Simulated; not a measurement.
Polymorphs of Si$_{2}$Ni, each relaxed with PBE (plane waves, PAW):

A: Fddd, a = 4.067 Å, b = 8.417 Å, c = 8.929 Å, α = 90.00°, β = 90.00°, γ = 90.00°

B: I4/mcm, a = 5.551 Å, b = 5.551 Å, c = 4.891 Å, α = 90.00°, β = 90.00°, γ = 90.00°

C: fluorite or antifluorite type (Fm-3m), a = b = c = 5.445 Å, α = β = γ = 90.00°

D: P6/mmm, a = b = 4.269 Å, c = 2.492 Å, α = β = 90.00°, γ = 120.00°

E: Cmcm, a = 3.319 Å, b = 11.205 Å, c = 4.146 Å, α = β = γ = 90.00°

Put the candidates in order of energy per atom at 0 K, lowest first, for PBE.

C (+0 meV/atom), B (+130 meV/atom), A (+347 meV/atom), E (+368 meV/atom), D (+597 meV/atom)

Constructed cells (a structure type filled with these elements, in neither database checked): A; B; D; E. Not the usual ambient phase: A; B; D; E. Began spin-polarised and lost the moments: A; B; C; D; E. All cells were relaxed under the symmetry of their starts (and spin orders); stability against distortions was not tested throughout.

Energies hold the estimated change up to a 700 eV cutoff; steps of a few meV lie near the error of the meshes.

Potentials: the later of the program's two PAW sets.
